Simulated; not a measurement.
## Frozen normal mode in Cs$_{2}$KAsI$_{6}$

Theory: DFT PBE, scalar-relativistic, plane waves, PAW. Cutoff 420 eV, Γ-centred 4×4×4 k-points, Gaussian smearing of 0.05 eV. No spin polarisation. Energies are free energies at this smearing, counted from the undisturbed cell; pressure is positive in compression.

The starting cell (relaxed at this level; it needn't be the usual structure):

```
K Cs As I
1.0
     0.00000    6.28023    6.28023
     6.28023    0.00000    6.28023
     6.28023    6.28023    0.00000
K Cs As I
1 2 1 6
Direct
  0.50000 0.50000 0.50000
  0.75000 0.75000 0.75000
  0.25000 0.25000 0.25000
  0.00000 0.00000 0.00000
  0.77045 0.22955 0.22955
  0.22955 0.22955 0.77045
  0.22955 0.77045 0.77045
  0.22955 0.77045 0.22955
  0.77045 0.22955 0.77045
  0.77045 0.77045 0.22955
```

A zone-centre mode of this cell is frozen in: each atom moves by x times its row below, so x is the largest displacement.
```
atom ux uy uz
  K1  0.000   0.000   0.000
 Cs2  0.000   0.000   0.000
 Cs3  0.000   0.000   0.000
 As4  0.000   0.000   0.000
  I5  0.000   0.000   0.000
  I6  0.000  -1.000   0.000
  I7  0.000   0.000   0.000
  I8  0.000   0.000   1.000
  I9  0.000   0.000  -1.000
 I10  0.000   1.000   0.000
```

```
  x (Å)  ΔE (meV/cell)
-0.4000          -52.4
-0.2000          -16.3
 0.0000            0.0
 0.0500           -1.1
 0.1000           -4.3
 0.1500           -9.4
 0.2500          -24.5
 0.3000          -33.6
 0.3500          -43.1
```

Task: Predict the force along the mode (eV/Å) at each point.

Result:
| x (Å) | force along the mode (eV/Å) |
| --- | --- |
| -0.4000 | -0.18 |
| -0.2000 | -0.15 |
| 0.0000 | 0.00 |
| 0.0500 | 0.04 |
| 0.1000 | 0.08 |
| 0.1500 | 0.12 |
| 0.2500 | 0.17 |
| 0.3000 | 0.19 |
| 0.3500 | 0.19 |

Cost: 9 runs of about 4 core-minutes in all, on Intel Xeon Platinum 8488C (Sapphire Rapids) (shared hosts).